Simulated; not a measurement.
Input file for the program:

Input:
```yaml
crystal:
  lattice:
    - [4.0542374349, 0.0, 0.0]
    - [0.0, 4.0542374349, 0.0]
    - [0.0, 0.0, 4.0542374349]
  atoms:
    - { symbol: K, position: [0.5, 0.5, 0.5] }
    - { symbol: Mg, position: [0.0, 0.0, 0.0] }
    - { symbol: F, position: [0.5, 0.0, 0.0] }
    - { symbol: F, position: [0.0, 0.5, 0.0] }
    - { symbol: F, position: [0.0, 0.0, 0.5] }
kpoints:
  mp_grid: { grid: [7, 7, 7] }
  band_path:
    path:
      - [[0.0, 0.0, 0.0], [0.0, 0.5, 0.0], [0.5, 0.5, 0.0], [0.0, 0.0, 0.0], [0.5, 0.5, 0.5], [0.0, 0.5, 0.0]]  # Γ-X-M-Γ-R-X
      - [[0.5, 0.5, 0.5], [0.5, 0.5, 0.0]]  # R-M
      - [VBM, CBM]
    npoints: 18
basis: { xc_grid: 2 }
hamiltonian:
  xc: pbe
  pseudopotentials: { kind: paw }
scf:
  n_extra_bands: 10
  convergence: { dr2_threshold: 0.0000000001 }
  occupations: { method: fixed }
checkpoint: { write: static.run }
output:
  forces: true
  stress: true
  eigenvalues: true
  cutoff_correction: 700 eV
  dos:
    e_range: [-15.0, 12.0]
    de: 0.05
    nscf_kmesh: { grid: [10, 10, 10] }
    projected: { site_lists: { cell: [F, K, Mg] } }
```

Output (shortened):

```
Pseudopotential: K, paw, valence charge 9
Pseudopotential: Mg, paw, valence charge 10
Pseudopotential: F, paw, valence charge 7
Functional definition: PBE
Crystal: 5 atoms, lattice volume = 66.639 Å³
Basis set: ecut = 420 eV, 1309 PW (Γ), exchange–correlation on 60×60×60 points (8 copies of the dense FFT grid, shifted against one another)
Bands: 30, of which v1, the nominal top of the filled ones, is band 20 counted from 1 (19 counted from 0)
Symmetry: 48 space group operations
Space group: Pm-3m (ITA 221), of the structure as read, at distance tolerance 4.1e-5 Å
k-points: 20 of 343
SCF iter   1: F=—  HF=-5894.736273 eV  |F-HF|=—  |Δ(HF+E_count)|=         —  Δρ=4.84e-4  dr2=4.21e-5  ethr=1.77e-3  ⟨swp⟩=4.8  Hψ=2463  notcnv=0  defer=102
preconditioner: auto → Resta (q_TF=auto, 2.506 Å⁻¹)
SCF iter   2: F=—  HF=-5894.736728 eV  |F-HF|=—  |Δ(HF+E_count)|=   4.56e-4  Δρ=3.03e-4  dr2=3.31e-5  ethr=1.05e-7  ⟨swp⟩=3.0  Hψ=1394  notcnv=0  defer=156
SCF iter   3: F=—  HF=-5894.736846 eV  |F-HF|=—  |Δ(HF+E_count)|=   1.17e-4  Δρ=1.51e-4  dr2=9.40e-6  ethr=8.27e-8  ⟨swp⟩=2.0  Hψ=862  notcnv=0  defer=129
SCF iter   4: F=—  HF=-5894.736855 eV  |F-HF|=—  |Δ(HF+E_count)|=   8.61e-6  Δρ=3.87e-5  dr2=8.92e-7  ethr=2.35e-8  ⟨swp⟩=2.0  Hψ=827  notcnv=0  defer=70
SCF iter   5: F=—  HF=-5894.736856 eV  |F-HF|=—  |Δ(HF+E_count)|=   1.45e-6  Δρ=3.66e-5  dr2=5.29e-7  ethr=2.23e-9  ⟨swp⟩=2.0  Hψ=842  notcnv=0  defer=60
SCF iter   6: F=—  HF=-5894.736856 eV  |F-HF|=—  |Δ(HF+E_count)|=   8.11e-8  Δρ=5.91e-6  dr2=1.66e-8  ethr=1.32e-9  ⟨swp⟩=2.0  Hψ=730  notcnv=0  defer=60
SCF iter   7: F=—  HF=-5894.736856 eV  |F-HF|=—  |Δ(HF+E_count)|=   3.44e-9  Δρ=2.36e-6  dr2=2.75e-9  ethr=4.14e-11  ⟨swp⟩=2.8  Hψ=969  notcnv=0  defer=60
SCF iter   8: F=—  HF=-5894.736856 eV  |F-HF|=—  |Δ(HF+E_count)|=  9.49e-10  Δρ=5.76e-7  dr2=1.56e-10  ethr=6.87e-12  ⟨swp⟩=2.0  Hψ=713  notcnv=0  defer=60
SCF iter   9: F=-5894.736856 eV  HF=-5894.736856 eV  |F-HF|=1.82e-11  |Δ(HF+E_count)|=  5.37e-11  Δρ=1.90e-7  dr2=1.75e-11  ethr=1.00e-12  ⟨swp⟩=9.9  Hψ=3182  notcnv=0
SCF 1 converged in 9 iterations: F = -5894.736856 eV  dr2 = 1.75e-11
NSCF: frozen V_eff on 20 k-points
NSCF: frozen V_eff on 20 k-points
NSCF: frozen V_eff on 20 k-points
NSCF: frozen V_eff on 17 k-points
NSCF: frozen V_eff on 6 k-points
NSCF: frozen V_eff on 6 k-points
NSCF: frozen V_eff on 6 k-points
NSCF: frozen V_eff on 3 k-points
NSCF: frozen V_eff on 3 k-points
NSCF: frozen V_eff on 129 k-points
NSCF: frozen V_eff on 56 k-points
SCF converged after 9 iterations
Free energy (F): -5894.736856 eV
Harris-Foulkes:  -5894.736856 eV  (|F-HF|=1.82e-11)
Internal energy: -5894.736856 eV  (E = F + TS)
E sigma→0 (E₀):  -5894.736856 eV
Estimated correction to a cutoff of 700 eV: -0.015676 eV
Fermi energy:    2.349975 eV
--- Per-component energies (eV) ---
  E_band       = -519.878817
  E_kinetic    = 954.710165
  E_local      = -3803.308661  (includes V_loc(G=0)·N_el)
  E_nonlocal   = 327.663507
  E_hartree    = 1384.719884
  E_xc         = -406.640314
  E_vxc        = -513.097413  (∫ρ·V_xc dr)
  E_paw        = -1676.125598  (= ΣΔE_a)
  E_vpaw       = -255.292293  (= ΣTr[D̂ρ^β])
  E_aug_tail   = 0.006324  (compensation charges beyond the density's cutoff)
  E_ewald      = -2675.762163
  E_smearing   =  0.000000  (= −TS)
  E_closure    = 0.000000  (closes the sum)
  Σ components = -5894.736856   (vs F -5894.736856, Δ=0.00e0)
  [band-id]    e_kinetic+e_local+e_nonlocal+2·e_hartree+e_vxc+e_vpaw+e_augmentation_tail = -519.878602   (vs E_band -519.878817, Δ=2.15e-4)
--- Forces (eV/Å), atoms counted from 1 ---
  atom   1  K      0.00000000     0.00000000     0.00000000
  atom   2  Mg     0.00000000     0.00000000     0.00000000
  atom   3  F      0.00000000     0.00000000     0.00000000
  atom   4  F      0.00000000     0.00000000     0.00000000
  atom   5  F      0.00000000     0.00000000     0.00000000
  max |Σ_I F_I| component: 0.0 eV/Å
--- Stress (GPa, compression-positive) ---
       -0.000417       0.000000       0.000000
        0.000000      -0.000417       0.000000
        0.000000       0.000000      -0.000417
  P = ⅓ Tr σ = -0.0004 GPa (-0.004 kbar)
--- Band table (eV; the first three rows and the last of 20) ---
  k-point 0: bands = ["-68.6405", "-35.4009", "-35.4009", "-35.4009", "-23.3674", "-17.6003", "-17.0142", "-17.0142", "-6.8526", "-6.8526", "-6.8526", "0.0865", "0.0865", "0.0865", "1.8040", "1.8040", "1.8040", "2.0613", "2.0613", "2.0613", "9.3400", …
  k-point 1: bands = ["-68.6405", "-35.4019", "-35.4009", "-35.4009", "-23.3635", "-17.5782", "-17.0363", "-17.0129", "-6.8523", "-6.8444", "-6.8444", "0.1005", "0.1106", "0.1106", "1.7617", "1.7656", "1.7656", "1.8806", "2.0253", "2.0253", "9.6863", …
  k-point 2: bands = ["-68.6405", "-35.4041", "-35.4008", "-35.4008", "-23.3546", "-17.5213", "-17.0928", "-17.0099", "-6.8518", "-6.8259", "-6.8259", "0.1623", "0.1693", "0.1693", "1.4696", "1.6683", "1.6723", "1.6723", "1.9488", "1.9488", "10.5825", …
  k-point 19: bands = ["-68.6404", "-35.4057", "-35.4057", "-35.4057", "-23.3220", "-17.1866", "-17.1532", "-17.1532", "-6.9929", "-6.9929", "-6.9769", "-1.2451", "0.7722", "0.8274", "0.8274", "1.2729", "1.2729", "2.3207", "2.3207", "2.3500", "12.6620", …
```

Cost: around 27 core-seconds (rough) on shared cores.

Symmetry was held in the PBE relaxation.

Potentials: the later of the program's two PAW sets.

The program is a plane-wave DFT code.
